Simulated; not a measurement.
ZrO2 (anatase)

```yaml
crystal:
  lattice:
    - [-1.98536, 1.98536, 5.28950]
    - [1.98536, -1.98536, 5.28950]
    - [1.98536, 1.98536, -5.28950]
  atoms:
    - { symbol: Zr, position: [0.00000, 0.00000, 0.00000] }
    - { symbol: Zr, position: [0.75000, 0.25000, 0.50000] }
    - { symbol: O, position: [0.79863, 0.79863, 0.00000] }
    - { symbol: O, position: [0.54863, 0.04863, 0.50000] }
    - { symbol: O, position: [0.95137, 0.45137, 0.50000] }
    - { symbol: O, position: [0.20137, 0.20137, 0.00000] }
```

The slice is a (001) plane (indices of the conventional cell) through the point (0.549, 0.049, 0.500) (fractional), spanned by u = [101] and v = [011] in vectors of this cell: u (3.97 Å) and v (3.97 Å, at 90° to u). It covers one period; positions are fractions (u, v).

Level of theory: LDA (plane waves to 420 eV, PAW, scalar-relativistic). k mesh 12×12×12. Inside the PAW spheres the values are not all-electron values, and peaks at nuclei hang on which shells count as valence. This structure of ZrO2 comes from the Materials Project and wasn't matched to a measured cell, so whether it has been observed is unchecked; the measured ambient cells at hand have space group No. 14 or 29 or 137 or 225. ZrO2 is run without spin polarisation. ZrO2 was relaxed with its symmetry unable to fall.

Three fields on this plane, each scaled to ten steps between its own extremes (0 low, 9 high; the total valence density on a logarithmic scale, the potential cut 8 eV below its top; x marks points blanked near nuclei; v = 0 in the bottom row):

Map A
```
|xxxxxxxx899xxxxxxxxxxx998xxxxxxx|
|xxxxxxx9889xxxxxxxxxxx9889xxxxxx|
|xxxxxxx8889xxxxxxxxxxx9888xxxxxx|
|xxxxxxx87789xxxxxxxxx98778xxxxxx|
|xxxxxx8777789xxxxxxx9877778xxxxx|
|xxxxx77666678899999887666677xxxx|
|xx87766555566788888766555566778x|
|77666554444556677766554444556667|
|55555444444455666665544444445555|
|44444333334455556555544333334444|
|33333333334455556555544333333333|
|22222222334455666665544332222222|
|11111122334455666665544332211111|
|00001112334556666666554332111000|
|00000112334556666666554332110000|
|00000112334556667666554332110000|
|00000112334556666666554332110000|
|00001112334556666666554332111000|
|11111122334455666665544332211111|
|22222222334455666665544332222222|
|33333333334455556555544333333333|
|44444333334455556555544333334444|
|55555444444455666665544444445555|
|77666554444556677766554444556667|
|xx87766555566788888766555566778x|
|xxxxx77666678899999887666677xxxx|
|xxxxxx8777789xxxxxxx9877778xxxxx|
|xxxxxxx87789xxxxxxxxx98778xxxxxx|
|xxxxxxx8889xxxxxxxxxxx9888xxxxxx|
|xxxxxxx9889xxxxxxxxxxx9889xxxxxx|
|xxxxxxxx899xxxxxxxxxxx998xxxxxxx|
|xxxxxxxx999xxxxxxxxxxx999xxxxxxx|
```

Map B
```
|xxxxxxxx324xxxxxxxxxxx423xxxxxxx|
|xxxxxxx5224xxxxxxxxxxx4225xxxxxx|
|xxxxxxx5223xxxxxxxxxxx3225xxxxxx|
|xxxxxxx52125xxxxxxxxx52125xxxxxx|
|xxxxxx7421135xxxxxxx5311247xxxxx|
|xxxxx86310113567876531101368xxxx|
|xx99874210011234443211001247899x|
|88886531000001111111000001356888|
|77664311000000001000000001134667|
|55432100000001111111000000012345|
|22211000001112222222111000001122|
|11100000011234455544321100000011|
|00000000012456677766542100000000|
|00000000123567788877653210000000|
|00000000134678888888764310000000|
|00000000134678899988764310000000|
|00000000134678888888764310000000|
|00000000123567788877653210000000|
|00000000012456677766542100000000|
|11100000011234455544321100000011|
|22211000001112222222111000001122|
|55432100000001111111000000012345|
|77664311000000001000000001134667|
|88886531000001111111000001356888|
|xx99874210011234443211001247899x|
|xxxxx86310113567876531101368xxxx|
|xxxxxx7421135xxxxxxx5311247xxxxx|
|xxxxxxx52125xxxxxxxxx52125xxxxxx|
|xxxxxxx5223xxxxxxxxxxx3225xxxxxx|
|xxxxxxx5224xxxxxxxxxxx4225xxxxxx|
|xxxxxxxx324xxxxxxxxxxx423xxxxxxx|
|xxxxxxxx324xxxxxxxxxxx423xxxxxxx|
```

Map C
```
|xxxxxxxx000xxxxxxxxxxx000xxxxxxx|
|xxxxxxx0000xxxxxxxxxxx0000xxxxxx|
|xxxxxxx0000xxxxxxxxxxx0000xxxxxx|
|xxxxxxx00000xxxxxxxxx00000xxxxxx|
|xxxxxx3200000xxxxxxx0000023xxxxx|
|xxxxx54310000000000000001345xxxx|
|xx66765431000000000000013456766x|
|88888765421000000000001245678888|
|99998876543200000000023456788999|
|99999887654432111112344567889999|
|99999888766554433344556678889999|
|99999988877666555556667788899999|
|99999998888777666667778889999999|
|99999999988887777777888899999999|
|99999999998888777778888999999999|
|99999999998888777778889999999999|
|99999999998888777778888999999999|
|99999999988887777777888899999999|
|99999998888777666667778888999999|
|99999988877666555556667788899999|
|99999888766554433344556678889999|
|99999887654432111112344567889999|
|99998876543100000000013456788999|
|88888765421000000000001245678888|
|xx66765431000000000000013456766x|
|xxxxx54310000000000000001345xxxx|
|xxxxxx3200000xxxxxxx0000023xxxxx|
|xxxxxxx00000xxxxxxxxx00000xxxxxx|
|xxxxxxx0000xxxxxxxxxxx0000xxxxxx|
|xxxxxxx0000xxxxxxxxxxx0000xxxxxx|
|xxxxxxxx000xxxxxxxxxxx000xxxxxxx|
|xxxxxxxx000xxxxxxxxxxx000xxxxxxx|
```

Assign the maps to these fields: electron localisation function (ELF); valence electron density; electrostatic potential energy of an electron, from the cell's mean.

A is the valence electron density; B is the electron localisation function (ELF); C is the electrostatic potential energy of an electron, from the cell's mean.
